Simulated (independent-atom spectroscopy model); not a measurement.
## Ion backscattering of CeB₂Rh₂C

Material: CeB₂Rh₂C, density 8.388 g/cm³ (from a cell in the Crystallography Open Database). Simulated ion backscattering from a thin film (Rutherford cross sections with L'Ecuyer screening, mean atomic weights, no energy loss or resonances); ideal resolution, and atoms about as light as the ion give no peak.

Input settings:

```yaml
task: "rbs"
elements: ["Ce", "B", "Rh", "C"]
counts: [1, 2, 2, 1]
density: 8.388   # g/cm^3
ion: "He"
ion_energy: 1.0   # MeV
scattering_angle: 150   # deg
```

Conditions: 1 MeV ⁴He ions, scattering angle 150°.

| energy (keV) | assignment | relative intensity | kinematic factor | cross section (b/sr) |
| --- | --- | --- | --- | --- |
| 233 | B | 0.97 | 0.2334 | 0.115 |
| 274 | C | 0.74 | 0.2736 | 0.174 |
| 865 | Rh | 100.0 | 0.8648 | 11.8 |
| 899 | Ce | 82.6 | 0.8988 | 19.6 |

Q: How do the shares of the listed intensity compare with the atomic fractions?

A: Rh: 54.2 % of the intensity, 33.3 % of the atoms; Ce: 44.8 % of the intensity, 16.7 % of the atoms; B: 0.5 % of the intensity, 33.3 % of the atoms; C: 0.4 % of the intensity, 16.7 % of the atoms. The Rutherford cross section grows roughly as Z².
